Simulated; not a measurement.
**Calculated with an electronic-structure code: Na₂CuTe₂, settings compared**

Run with:

```bash
dft run input.yaml --threads 1 --pin off --max-ram 2560MiB --backend cpu --events-out ev --progress --plain --runs-dir out
```

Input:

```yaml
crystal:
  lattice:
    - [4.358276, -0.015499, -0.01438]
    - [-0.015499, 4.355234, -0.04395]
    - [-0.023343, -0.071343, 7.023655]
  atoms:
    - { symbol: Cu, position: [0.279949, 0.788844, 0.51326] }
    - { symbol: Na, position: [0.287642, 0.223184, 0.12472] }
    - { symbol: Na, position: [0.70138, 0.816838, 0.802282] }
    - { symbol: Te, position: [0.167806, 0.274491, 0.71656] }
    - { symbol: Te, position: [0.724841, 0.80361, 0.269436] }
kpoints:
  mp_grid: { grid: [4, 4, 3], shift: [0.5, 0.0, 0.5] }
magnetization:
  spin_polarized: true
scf:
  occupations: { method: cold, width: 0.0571 }
hamiltonian:
  pseudopotentials: { kind: paw }
  xc: pbe
basis:
  ecutwfc: 420
output:
  forces: true
  stress: true
  eigenvalues: true
```

Origin of the cell: a cell with a point defect, so it need not be a known compound.

Output of this run (shortened):

```
Pseudopotentials: kind: paw
Pseudopotential: Cu, paw, valence charge 19, recommended cutoff 420 eV (normal), Cu.paw
Pseudopotential: Na, paw, valence charge 9, recommended cutoff 420 eV (normal), Na.paw
Pseudopotential: Te, paw, valence charge 16, recommended cutoff 420 eV (normal), Te.paw
Functional definition: PBE
  exchange = pbe_x(kappa = kappa, mu = beta*pi^2/3)
  correlation = pbe_c(beta = beta)
Crystal: 5 atoms, lattice volume = 133.301 Å³
Basis set: ecut = 420 eV, 2607 PW (Γ), exchange–correlation on 60×60×96 points (8 copies of the dense FFT grid, shifted against one another)
Bands: 42, of which v1, the nominal top of the filled ones, is band 35 counted from 1 (34 counted from 0)
Symmetry: 1 space group operations
Space group: P1 (ITA 1), of the structure as read, at distance tolerance 5.1e-5 Å
[… 7 lines left out …]
Initial density: superposition of atomic densities (chi_scale 0.1, normalization cell, long waves kept (reshape's long-wave potential 0.10 eV rms))
Functional: x = pbe(κ = 0.804, μ = 0.219515), c = pbe(β = 0.066725)
SCF iter   1: F=—  HF=-23562.970311 eV  Δρ=6.24e-2  dr2=2.28e1  dr2_m=0.00e0  M=0.000 μB ∫|m|=0.000 μB
SCF iter   2: F=—  HF=-23561.787971 eV  S|Δr|=    0.00e0  Δρ=3.73e-2  dr2=4.90e0  dr2_m=0.00e0  M=0.000 μB ∫|m|=0.000 μB  defer=57
SCF iter   3: F=—  HF=-23560.657717 eV  S|Δr|=    0.00e0  Δρ=1.24e-2  dr2=1.56e0  dr2_m=0.00e0  M=0.000 μB ∫|m|=0.000 μB  defer=61
SCF iter   4: F=—  HF=-23560.283719 eV  S|Δr|=    0.00e0  Δρ=1.13e-2  dr2=1.05e0  dr2_m=0.00e0  M=0.000 μB ∫|m|=0.000 μB  defer=55
SCF iter   5: F=—  HF=-23559.316471 eV  S|Δr|=    2.85e1  Δρ=1.35e-2  dr2=1.08e-1  dr2_m=1.98e-1  M=1.420 μB ∫|m|=1.420 μB  defer=55
[… 8 lines left out …]
SCF iter  14: F=—  HF=-23560.085966 eV  S|Δr|=    0.00e0  Δρ=1.11e-4  dr2=5.89e-5  dr2_m=0.00e0  M=0.000 μB ∫|m|=0.000 μB  defer=50
SCF iter  15: F=—  HF=-23560.085964 eV  S|Δr|=    0.00e0  Δρ=6.84e-5  dr2=2.32e-5  dr2_m=0.00e0  M=0.000 μB ∫|m|=0.000 μB  defer=50
SCF iter  16: F=—  HF=-23560.085961 eV  S|Δr|=    0.00e0  Δρ=4.36e-6  dr2=4.40e-7  dr2_m=0.00e0  M=0.000 μB ∫|m|=0.000 μB  defer=50
SCF iter  17: F=—  HF=-23560.085961 eV  S|Δr|=    0.00e0  Δρ=3.25e-6  dr2=1.59e-7  dr2_m=0.00e0  M=0.000 μB ∫|m|=0.000 μB  defer=50
SCF iter  18: F=-23560.085961 eV  HF=-23560.085961 eV  S|Δr|=    0.00e0  Δρ=2.01e-6  dr2=2.45e-8  dr2_m=0.00e0  M=0.000 μB ∫|m|=0.000 μB
SCF 1 converged in 18 iterations: F = -23560.085961 eV  dr2 = 2.45e-8
this state was not tested for a lower state beside it, because cold or Methfessel-Paxton smearing, or corrected tetrahedra, fill the levels in a way that the test cannot read (fill_not_monotonic; see scf.lower_state_search)
SCF converged after 18 iterations
Magnetization: 0.0000 μB (34.5000 up, 34.5000 down)
Absolute magnetization: 0.0000 μB (∫|ρ↑−ρ↓|)
Spin contamination: 0.0000 ħ² per cell (⟨S²⟩ above its minimum at these occupations)
Per-site moments (μB) at R_I (Å): [(0.0, 1.064044), (0.0, 1.174181), (0.0, 1.125716), (0.0, 1.064044), (0.0, 1.071178)]
Free energy (F): -23560.085961 eV
Harris-Foulkes:  -23560.085961 eV  (|F-HF|=1.21e-8)
Internal energy: -23560.083962 eV  (E = F + TS)
E sigma→0 (E₀):  -23560.085295 eV
Entropy (-TS):   -0.001999 eV (-0.400 meV/atom)
Fermi energy:    6.089188 eV
--- Per-component energies (eV) ---
  E_band       = -1501.528376
  E_kinetic    = 902.907821
  E_local      = -11534.325004  (includes V_loc(G=0)·N_el)
  E_nonlocal   = 6.599055
  E_hartree    = 5424.452786
  E_xc         = -415.079055
  E_vxc        = -422.686843  (∫ρ·V_xc dr)
  E_paw        = -11520.216992  (= ΣΔE_a)
  E_vpaw       = -1302.940760  (= ΣTr[D̂ρ^β])
  E_aug_tail   = -0.000156  (compensation charges beyond the density's cutoff)
  E_ewald      = -6424.422418
  E_smearing   = -0.001999  (= −TS)
[… 3 lines left out …]
  atom   1  Cu    -0.545141    -0.216276    -0.593802
  atom   2  Na    -0.417326     0.558935     0.448340
  atom   3  Na     0.009527    -0.376364     0.195057
  atom   4  Te     0.516667     0.654801    -0.652114
  atom   5  Te     0.436288    -0.621104     0.602504
  max |Σ_I F_I| component: 1.49e-5 eV/Å
--- Stress (GPa, compression-positive) ---
        2.413890      -0.584163       1.379654
       -0.584163      -0.534270       0.154130
        1.379654       0.154130       0.592939
  P = ⅓ Tr σ = 0.8242 GPa (8.242 kbar)
```

The same input was run again with these changes:

1. `hamiltonian.hubbard` default → { sites: [{ species: Cu, l: d, u_eff: 6.0 }], double_counting: amf }; `scf.mixing.preconditioner` default → ldos
2. `crystal.symmetry` default → { detect: false }; `kpoints.mp_grid.grid` [4, 4, 3] → [6, 6, 4]
3. `kpoints.mp_grid.grid` [4, 4, 3] → [6, 6, 4]; `hamiltonian.hubbard` default → { sites: [{ species: Cu, l: d, u_eff: 6.0 }], double_counting: fll }
4. `scf.mixing` default → { algorithm: anderson, beta: 0.005, ndim: 1 }; `scf.max_iter` default → 80

| run | end | SCF iterations | P (GPa) | max force component (eV/Å) | moment (μB) | ΔE(σ→0) (meV/atom) |
| --- | --- | --- | --- | --- | --- | --- |
| base | converged | 18 | 0.82 | 0.655 | 0.00 | 0 |
| 1 | converged | 18 | 0.83 | 0.650 | 0.00 | – |
| 2 | converged | 18 | 0.85 | 0.662 | 0.00 | 2.80 |
| 3 | converged | 18 | 1.20 | 0.673 | 0.00 | – |
| 4 | SCF not converged | 80 | – | – | – | – |

Energies are compared only where functional, datasets, charge and starting cell are the same.

Caveats of the base run: no moments, though an odd count or open d shells may carry them; no spin-orbit coupling, though heavy elements are present; spin is on but no moment was typed; the k mesh is coarse if the cell is a metal.

The base run ran for 27 s of wall time on 1 CPU thread(s) of a shared host, from the program's own first density.
